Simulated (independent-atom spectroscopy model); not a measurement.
**Angle-resolved photoemission from 1.7 nm La on Si**

Calculated: angle-resolved photoelectron peak ratio of a uniform film on a substrate, with effective attenuation lengths from TPP-2M inelastic mean free paths (nominal band gaps) corrected for elastic scattering by the single-scattering albedo, Dirac-Hartree-Slater cross sections, magic-angle geometry in the dipole approximation. Angles are from the surface normal. Film La (5.8 g/cm³) on Si (2.33 g/cm³), photon energy 1486.7 eV, peaks La 3d5/2 (film) and Si 2s (substrate).

Attenuation lengths: 1.20 nm for the film peak in the film, 2.15 nm for the substrate peak in the film and 2.75 nm in the substrate.

The ratio is R = R∞·[1 − exp(−d/(L_f cos θ))]/exp(−d/(L_s cos θ)), with L_f and L_s the first two lengths and R∞ = 6.325 the ratio of the bulk signals, which holds the third.

```
emission angle (°)  film/substrate ratio
                 0                  10.6
                10                  10.8
                20                  11.4
                30                  12.7
                40                  15.0
                45                  16.7
                50                  19.2
                55                  23.0
```
